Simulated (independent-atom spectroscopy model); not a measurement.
# X-ray reflectivity of SnO₂ / BaTiO₃ / Zr / GaAs

Calculated: specular X-ray reflectivity by Parratt recursion with Névot-Croce roughness and Henke factors; no beam divergence or background; θ is the grazing angle of incidence, not 2θ. Photon energy 6930.3 eV; layers from the top.

```
 layer  density (g/cm³)  thickness (nm)  roughness of its top (nm)
  SnO₂             6.67            41.3                       0.39
BaTiO₃             5.17            11.5                        0.7
    Zr             6.14              20                       0.73
  GaAs             5.32       substrate                        0.4
```

| θ (°) | log₁₀ R |
| --- | --- |
| 0.07 | -0.02 |
| 0.09 | -0.02 |
| 0.11 | -0.03 |
| 0.13 | -0.03 |
| 0.15 | -0.04 |
| 0.17 | -0.04 |
| 0.19 | -0.05 |
| 0.21 | -0.06 |
| 0.23 | -0.06 |
| 0.25 | -0.07 |
| 0.27 | -0.08 |
| 0.29 | -0.10 |
| 0.31 | -0.11 |
| 0.33 | -0.13 |
| 0.35 | -0.16 |
| 0.37 | -0.20 |
| 0.39 | -0.27 |
| 0.41 | -0.43 |
| 0.43 | -0.63 |
| 0.45 | -0.80 |
| 0.47 | -1.02 |
| 0.49 | -1.10 |
| 0.51 | -1.17 |
| 0.53 | -1.37 |
| 0.55 | -1.45 |
| 0.57 | -1.56 |
| 0.59 | -1.58 |
| 0.61 | -1.61 |
| 0.63 | -1.83 |
| 0.65 | -1.95 |
| 0.67 | -1.90 |
| 0.69 | -1.88 |
| 0.71 | -1.95 |
| 0.73 | -2.21 |
| 0.75 | -2.35 |
| 0.77 | -2.12 |
| 0.79 | -2.12 |
| 0.81 | -2.34 |
| 0.83 | -2.48 |
| 0.85 | -2.50 |

The reflectivity stays below one half from 0.41° on. Away from its ends the grid shows 2 minima deeper than 0.02 in log₁₀ R, and log₁₀ R is -2.5 at 0.85°. Above the critical angle this step would barely resolve the fastest fringes.
